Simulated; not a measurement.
**CaTiO3 (cubic perovskite), map of one atom of the cell**

CaTiO3 (cubic perovskite)

```
CaTiO3
1.0
    3.84142     0.00000     0.00000
    0.00000     3.84142     0.00000
    0.00000     0.00000     3.84142
Ca Ti O
1 1 3
Direct
  0.00000   0.00000   0.00000
  0.50000   0.50000   0.50000
  0.00000   0.50000   0.50000
  0.50000   0.50000   0.00000
  0.50000   0.00000   0.50000
```

In this cell atom 5 (O, nearest neighbour Ti at 1.921 Å; its periodic images, 3.8 Å or more away, move with it) is moved by u·(0.707, 0.707, 0.000) + v·(0.000, 0.000, 1.000); the rest is frozen.

Level of theory: PBEsol (plane waves to 420 eV, PAW, scalar-relativistic). k mesh 7×7×7 (Γ-centred), Fermi-Dirac smearing 0.05 eV. The energy includes the smearing's −TS. Stress and pressure are positive under compression. Points where atoms come too close for the PAW data are left out (x in tables, blank in figures). CaTiO3 is run without spin polarisation. CaTiO3 was relaxed with its symmetry unable to fall. The PAW data are the program's earlier set. This is a high-temperature form of CaTiO3. ΔE is measured from the undisplaced structure. Axes are in Å.

ΔE (meV/cell), with u across and v down:

```
v \ u   -0.630  -0.315  0.000  0.315  0.630
------  ------  ------  -----  -----  -----
-0.630       x    1214    716   1214      x
-0.315       x     622    144    622      x
0.000        x     497      0    497      x
0.315        x     622    144    622      x
0.630        x    1214    716   1214      x
```

P (GPa), with u across and v down:

```csv
v \ u,-0.630,-0.315,0.000,0.315,0.630
-0.630,x,4.7,0.0,4.7,x
-0.315,x,4.7,-0.5,4.7,x
0.000,x,5.4,0.0,5.4,x
0.315,x,4.7,-0.5,4.7,x
0.630,x,4.7,0.0,4.7,x
```

Summary:

```
Quantity                                                  Value
------------------------  -------------------------------------
Lowest place on the grid  u = 0.000 Å, v = 0.000 Å (0 meV/cell)
```

(A displaced cell: forces are minus the slopes of the energy, force constants its curvatures, and phonons follow from these.)
